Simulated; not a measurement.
Data sheet: WO3 (DFT)

WO3:
```
WO3
1.0
    3.79963     0.00000     0.00000
    0.00000     3.79963     0.00000
    0.00000     0.00000     3.79963
W O
1 3
Direct
  0.00000   0.00000   0.00000
  0.00000   0.00000   0.50000
  0.50000   0.00000   0.00000
  0.00000   0.50000   0.00000
```

Space group Pm-3m (No. 221), ReO3 type; conventional cell a = b = c = 3.800 Å, α = β = γ = 90.00°.

Method: PBEsol (plane waves, PAW). Structure relaxed to zero pressure with the same functional. Other levels are named where they apply.

**Cell and energy**

```
Quantity                                                      Result
-----------------------------------------------------  -------------
Volume per atom                                             13.71 Å³
Density                                                   7.02 g/cm³
Formation energy from the elements (no fitted shifts)  -2.13 eV/atom
```

**Electronic structure**

```
Item                                                                                                                          Result
-------------------------------------------------------------------------  ---------------------------------------------------------
Band gap                                                                                                          0.59 eV (indirect)
Valence-band maximum                                                                                                            at R
Conduction-band minimum                                                                                                         at Γ
Smallest direct gap on the standard path                                                                                     1.63 eV
Electron effective mass, band 1 of 3 at the edge                             19 along [100], 0.35 along [110], 0.26 along [111] (mₑ)
Electron effective mass, band 2 of 3 at the edge                           0.16 along [100], 0.27 along [110], 0.22 along [111] (mₑ)
Electron effective mass, band 3 of 3 at the edge                           0.16 along [100], 0.16 along [110], 0.22 along [111] (mₑ)
Electron effective mass with spin–orbit coupling, band 1 of 2 at the edge  0.42 along [100], 0.29 along [110], 0.23 along [111] (mₑ)
Electron effective mass with spin–orbit coupling, band 2 of 2 at the edge  0.14 along [100], 0.17 along [110], 0.19 along [111] (mₑ)
HSE06 gap on the PBEsol cell                                                                                                 1.72 eV
Gap with spin–orbit coupling                                                                                                 0.40 eV
```

**Mechanics**

```
Quantity                                                                       Value
--------------------------------------------  --------------------------------------
Bulk modulus (Birch–Murnaghan fit)                                           247 GPa
Pressure derivative B′                                                           4.5
Elastic constants (relaxed ions, GPa)              C11 = 650, C12 = 46.2, C44 = 69.9
Mechanical stability                          stable (all eigenvalues of C positive)
Hill bulk and shear moduli                                           248 and 132 GPa
Young's modulus                                                              336 GPa
Poisson's ratio                                                                 0.27
Debye temperature from the elastic constants                                   600 K
```

**Dielectric response**

```
Property                                                Value
----------------------------------------  -------------------
Electronic dielectric constant ε∞ (DFPT)                 9.20
Born charges (a third of the trace)       W +13.22, O -4.41 e
```

**Phonons**

```
Quantity                                                                       Value
--------------------------------------------------  --------------------------------
Highest zone-centre frequency (without LO–TO term)                          570 cm⁻¹
Zone-centre stability                               unstable, softest mode 289i cm⁻¹
Dynamical stability on the path                          unstable, down to 305i cm⁻¹
```

The workflow started from a Materials Project entry (that database holds measured and hypothetical structures alike); the Crystallography Open Database copy checked does not list it. COD files the formula under space group No. 2, 14, 62, 129, 130, 191. Its standing as an ambient phase is unchecked. Symmetry was held in the PBEsol relaxation. No spin polarisation was allowed. No Hubbard U is applied. The references are the lowest solids computed at this level, not always the standard phases (solids in place of the gases). Scalar-relativistic: spin–orbit coupling is off unless named, which matters more the heavier the elements.

Potentials: the earlier of the program's two PAW sets. The files were generated under PBE; for other functionals the program regenerates the frozen cores, and for LDA and PBEsol the local potential too.
